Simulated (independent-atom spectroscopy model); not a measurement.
Simulated: angle-resolved photoelectron peak ratio of a uniform film on a substrate, with effective attenuation lengths from TPP-2M inelastic mean free paths (nominal band gaps) corrected for elastic scattering by the single-scattering albedo, Dirac-Hartree-Slater cross sections, magic-angle geometry in the dipole approximation. Angles are from the surface normal. Film Al₂O₃ (3.63 g/cm³) on GaAs (5.32 g/cm³), photon energy 1486.7 eV, peaks O 1s (film) and Ga 2p3/2 (substrate).

Attenuation lengths: 2.12 nm for the film peak in the film, 0.962 nm for the substrate peak in the film and 0.826 nm in the substrate.

Problem. The model is R = R∞·[1 − exp(−d/(L_f cos θ))]/exp(−d/(L_s cos θ)), with L_f and L_s the lengths of the film and substrate peaks in the film, and R∞ = 1.022 the ratio of the two bulk signals. How thick is the film?

| emission angle (°) | film/substrate ratio |
| --- | --- |
| 0 | 1.08 |
| 10 | 1.12 |
| 20 | 1.22 |
| 30 | 1.42 |
| 40 | 1.82 |
| 45 | 2.16 |
| 50 | 2.67 |
| 55 | 3.50 |

Solution. d = 1.0 nm. At normal emission 1 − exp(−d/L_f) = 0.375 and exp(−d/L_s) = 0.354, which gives R ≈ 1.08.
